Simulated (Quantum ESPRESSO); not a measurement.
Field gradients of TlF from a PBE PAW density (pw.x of a modified build of Quantum ESPRESSO, JTH datasets) with the all-electron reconstruction of Petrilli and co-workers, 22.5 Ha, k-mesh 4×4×5 through Γ:

```
CELL_PARAMETERS angstrom
      6.13598     0.00000     0.00000
      0.00000     5.56128     0.00000
      0.00000     0.00000     5.04399
ATOMIC_POSITIONS crystal
  Tl 0.25607 0.51101 0.25000
  Tl 0.74393 0.48899 0.75000
  Tl 0.25607 0.98899 0.75000
  Tl 0.74393 0.01101 0.25000
  F  0.86288 0.57920 0.25000
  F  0.13712 0.42080 0.75000
  F  0.86288 0.92080 0.75000
  F  0.13712 0.07920 0.25000
```
The cell comes from the Materials Project (a computed structure). It is TlF in Pbcm; whether this form has been observed was not checked. Stability against distortions was not tested. Forces on the atoms reach 0.14 eV/Å at this level.

Vzz is the sum of three terms, each taken along its main axis: the smooth valence density, the ions (nucleus and frozen core) with the augmentation charges of all other spheres, and the all-electron minus smooth density in the atom's own sphere. The split hangs on the datasets.  Cores are frozen. Against all-electron runs on small test molecules, this scheme's |Vzz| missed by −6 to +4 % (−29 % in KF) on F. Tl had no test against all-electron runs. Spin–orbit coupling is left out, a limit on Tl.

```csv
site,smooth valence density,ions and other spheres,own sphere,Vzz (a.u.)
"Tl (atoms 1, 2, 3, 4)",-0.017,0.013,___,___
"F (atoms 5, 6, 7, 8)",0.030,0.006,___,___
```

Question: Some entries are withheld; supply them.

Answer: 
- Tl (atoms 1, 2, 3, 4), own sphere: -1.265
- Tl (atoms 1, 2, 3, 4), Vzz (a.u.): -1.269
- F (atoms 5, 6, 7, 8), own sphere: 0.166
- F (atoms 5, 6, 7, 8), Vzz (a.u.): 0.202
